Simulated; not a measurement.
Li₂Se (anti-fluorite, Fm-3m) under volume change, DFT-r²SCAN with PAW potentials, scaled uniformly.

```
V (Å³/atom)  E − E(relaxed) (meV/atom)  P (GPa)  gap on the k-mesh (eV)
-----------  -------------------------  -------  ----------------------
16.260                            18.5     3.99                    3.39
16.797                               …        …                       …
17.333                             1.9     1.14                    3.45
17.869                             0.0     0.00                    3.48
18.405                               …        …                       …
18.941                             6.5    -1.84                    3.51
19.477                            13.9    -2.57                    3.53
```

### Question
Some entries are withheld; supply them.

### Answer

- 16.797, E − E(relaxed) (meV/atom): 7.8
- 16.797, P (GPa): 2.46
- 16.797, gap on the k-mesh (eV): 3.43
- 18.405, E − E(relaxed) (meV/atom): 1.7
- 18.405, P (GPa): -0.99
- 18.405, gap on the k-mesh (eV): 3.50

### Question
What does a third-order Birch–Murnaghan fit give for V₀, B₀ and B′?

### Answer
V₀ = 17.87 Å³/atom, B₀ = 35.3 GPa, B′ = 3.9.

### Question
How does the gap respond to pressure near equilibrium?

### Answer
dE_g/d ln V ≈ 0.7 eV, so dE_g/dP = −(dE_g/d ln V)/B₀ ≈ -21 meV/GPa (for the gap sampled on this mesh).

The cell was relaxed with r²SCAN under the symmetry of its start. Scalar-relativistic: spin–orbit coupling is off unless named, which matters more the heavier the elements.

Potentials: the later of the program's two PAW sets.
